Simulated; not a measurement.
A plane-wave DFT run (scalar-relativistic PAW potentials unless the input names others): input and command.

```yaml
crystal:
  lattice:
    - [6.5630793304, -1.9716883625, -0.0012385359]
    - [6.5630793304, 1.9716883625, -0.0012385359]
    - [-2.0551163194, 0.0, 6.6668302472]
  atoms:
    - { symbol: Zr, position: [0.1012901491, 0.1012901491, 0.2105765126] }
    - { symbol: Zr, position: [0.1928438227, 0.1928438227, 0.7886771621] }
    - { symbol: Zr, position: [0.8071561773, 0.8071561773, 0.2113228379] }
    - { symbol: Zr, position: [0.8987098509, 0.8987098509, 0.7894234874] }
    - { symbol: O, position: [0.0589567642, 0.0589567642, 0.8788293295] }
    - { symbol: O, position: [0.6445304047, 0.6445304047, 0.2099925541] }
    - { symbol: O, position: [0.1292070859, 0.1292070859, 0.5041249175] }
    - { symbol: O, position: [0.259737896, 0.259737896, 0.1440495894] }
    - { symbol: O, position: [0.740262104, 0.740262104, 0.8559504106] }
    - { symbol: O, position: [0.8707929141, 0.8707929141, 0.4958750825] }
    - { symbol: O, position: [0.3554695953, 0.3554695953, 0.7900074459] }
    - { symbol: O, position: [0.9410432358, 0.9410432358, 0.1211706705] }
basis:
  ecutwfc: 420
kpoints:
  mp_grid: { grid: [6, 6, 4] }
hamiltonian:
  xc: scan0x
scf:
  occupations: { method: gaussian, width: 0.05 }
  max_iter: 100
output:
  forces: true
  eigenvalues: true
  stress: true
```

```bash
dft run input.yaml --threads 2 --pin off --max-ram 5120MiB --backend cpu --events-out ev --progress --plain --runs-dir out
```

**Question.** What is wrong with this input?

**Answer.** The program refuses it, because of an unknown functional (hamiltonian.xc: "lda" → "scan0x"). With the sound run's settings it is accepted.

Abridged log:
```
Error: YAML parse error: error: line 24 column 7: hamiltonian.xc: unknown variant `scan0x`, expected one of `lda`, `lda-pw`, `pw92`, `pbe`, `pbesol`, `rpbe`, `revpbe`, `blyp`, `pbe0`, `revpbe0`, `b3lyp`, `b3lyp5`, `hse06`, `wpbeh`, `hiss`, `lc_wpbe`, `cam_b3lyp`, `hf`, `r2scan`, `r2scanh`, `r2scan0`, `r2scan50`
  --> <input>:24:7
   |
22 |   mp_grid: { grid: [6, 6, 4] }
23 | hamiltonian:
24 |   xc: scan0x
   |       ^ hamiltonian.xc: unknown variant `scan0x`, expected one of `lda`, `lda-pw`, `pw92`, `pbe`, `pbesol`, `rpbe`, `revpbe`, `blyp`, `pbe0`, `revpbe0`, `b3lyp`, `b3lyp5`, `hse06`, `wpbeh`, `hiss`, `lc_wpbe`, `cam_b3lyp`, `hf`, `r2scan`, `r2scanh`, `r2scan0`, `r2scan50`
25 | scf:
26 |   occupations: { method: gaussian, width: 0.05 }
   |
```